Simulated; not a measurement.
An input:

Input:
```yaml
crystal:
  lattice:
    - [4.2433657119, 0.0, 0.0]
    - [0.0, 4.2433657119, 0.0]
    - [0.0, 0.0, 4.2433657119]
  atoms:
    - { symbol: Rb, position: [0.0, 0.0, 0.0] }
    - { symbol: Bi, position: [0.5, 0.5, 0.5] }
    - { symbol: O, position: [0.5, 0.5, 0.0] }
    - { symbol: O, position: [0.0, 0.5, 0.5] }
    - { symbol: O, position: [0.5, 0.0, 0.5] }
kpoints:
  mp_grid: { grid: [10, 10, 10] }
  band_path:
    path:
      - [[0.0, 0.0, 0.0], [0.0, 0.5, 0.0], [0.5, 0.5, 0.0], [0.0, 0.0, 0.0], [0.5, 0.5, 0.5], [0.0, 0.5, 0.0]]  # Γ-X-M-Γ-R-X
      - [[0.5, 0.5, 0.5], [0.5, 0.5, 0.0]]  # R-M
    npoints: 18
hamiltonian:
  xc: r2scan
  pseudopotentials: { kind: paw }
scf:
  n_extra_bands: 10
  convergence: { dr2_threshold: 0.0000000001 }
  occupations: { method: gaussian, width: 0.05 }
checkpoint: { write: metal.run }
output:
  forces: true
  stress: true
  eigenvalues: true
  cutoff_correction: 700 eV
  dos:
    e_range: [-15.0, 12.0]
    de: 0.05
    nscf_kmesh: { grid: [15, 15, 15] }
    projected: { site_lists: { cell: [Bi, O, Rb] } }
```

Q: How many symmetry operations and irreducible k-points will the run report?

A: 48 operations, 56 of 1000 k-points.

Q: With a cutoff of 500 eV, how many plane waves at Γ?

A: 1935.

It took about 40 core-seconds (a rough figure) on shared server cores.

Space group Pm-3m (cubic perovskite). The workflow started from a Materials Project entry (that database holds measured and hypothetical structures alike); the Crystallography Open Database copy checked does not list it. Whether it is the stable phase at ambient conditions was not checked. Symmetry was held in the r²SCAN relaxation; its stability against distortions is not shown here. Scalar-relativistic: spin–orbit coupling is off unless named, which matters more the heavier the elements.

Potentials: the later of the program's two PAW sets.

The program is a plane-wave DFT code.
